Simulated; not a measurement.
FeBiO3:
```
CELL_PARAMETERS angstrom
      2.78473     1.60777     4.46957
     -2.78473     1.60777     4.46957
      0.00000    -3.21553     4.46957
ATOMIC_POSITIONS crystal
  Bi 0.27200 0.27200 0.27200
  Bi 0.72800 0.72800 0.72800
  Fe 0.00000 0.00000 0.00000
  Fe 0.50000 0.50000 0.50000
  O  0.82686 0.67083 0.27438
  O  0.27438 0.82686 0.67083
  O  0.67083 0.27438 0.82686
  O  0.17314 0.32917 0.72562
  O  0.72562 0.17314 0.32917
  O  0.32917 0.72562 0.17314
```
Starting moments (μB, in the order of the atoms Bi Bi Fe Fe O O O O O O): 0.0 0.0 3.7 -3.7 0.0 0.0 0.0 0.0 0.0 0.0.

Relaxed with PBEsol. Special points in fractions of this cell's reciprocal vectors: Γ (0.000, 0.000, 0.000); T (0.500, 0.500, 0.500); H2 (0.747, 0.253, 0.500); H0 (0.500, -0.253, 0.253); L (0.500, 0.000, 0.000); S0 (0.376, -0.376, 0.000); S2 (0.624, 0.000, 0.376); F (0.500, 0.000, 0.500).

Question: List the band energies nearest the valence-band maximum at these points for plane-wave PAW PBEsol.

Answer: In eV from the valence-band maximum; about four levels below and three above (degenerate sets whole), none deeper than 8.9 eV; points with the same levels are listed once.

| k | below | above |
|---|---|---|
| Γ ↑ | -1.93 -1.73 -1.21 -1.21 | 0.43 0.43 0.44 |
| T ↑ | -1.74 -1.15 -0.33 -0.33 | 0.63 0.63 0.69 |
| H2 ↑ | -1.78 -1.53 -1.04 -0.69 | 0.68 0.75 0.78 |
| L ↑ | -2.10 -1.43 -0.48 -0.33 | 0.28 0.54 0.67 |
| S0 ↑ | -1.82 -1.58 -0.91 -0.79 | 0.60 0.70 0.78 |
| F ↑ | -2.01 -1.40 -1.20 -1.02 | 0.60 0.76 0.79 |
| Γ ↓ | -1.97 -1.72 -0.99 -0.99 | 0.35 0.49 0.49 |
| T ↓ | -1.66 -0.97 -0.39 -0.39 | 0.18 0.48 0.48 |
| H2 ↓ | -1.66 -1.59 -0.94 -0.58 | 0.47 0.69 0.78 |
| L ↓ | -2.07 -1.51 -0.29 0.00 | 0.41 0.48 0.66 |
| S0 ↓ | -1.68 -1.61 -0.90 -0.62 | 0.51 0.71 0.78 |
| F ↓ | -1.95 -1.41 -1.08 -0.92 | 0.39 0.62 0.82 |

Space group R-3. The start of the workflow was typed in or built on a structure type; neither database checked (COD, Materials Project) lists it. It is not the phase usual at ambient conditions (space group No. 161). The PBEsol relaxation kept the symmetry of its start, which the spin order does not lower, as the two Fe sites are inequivalent in R-3; its stability against distortions is not shown here. Magnetic state: antiferromagnetic, chosen from 5 collinear starts compared on coarse meshes (ties went to the first, and starts can fall back to one state), not a proven ground state. No Hubbard U is applied. Point labels follow the cell and symmetry of the run. Scalar-relativistic: spin–orbit coupling is off unless named, which matters more the heavier the elements.

Potentials: the earlier of the program's two PAW sets. The files were generated under PBE; for other functionals the program regenerates the frozen cores, and for LDA and PBEsol the local potential too.
